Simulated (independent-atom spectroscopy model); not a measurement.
# Electron backscattering and penetration of PrP₁₂Os₄

Material: PrP₁₂Os₄, density 7.96 g/cm³ (from a DFT-relaxed cell). Monte Carlo simulation with 6000 electron tracks, free-atom Dirac elastic cross sections and the Joy-Luo stopping power; no straggling, secondaries or channelling.

Beam tilt 70° from the normal.

```
beam (keV)  backscatter coefficient  mean exit energy / beam energy  depth holding 99 % of tracks (nm)  median deposition depth (nm)  radius holding 90 % of exits (nm)
         3                     0.59                            0.78                                 58                            12                                 36
         5                     0.61                            0.79                                120                            26                                 74
        50                     0.65                            0.85                               4800                          1300                               2600
```

Run: 1.2 s of CPU time on 1 thread of Intel(R) Xeon(R) Processor @ 2.60GHz (shared host), peak memory 0.87 GiB.
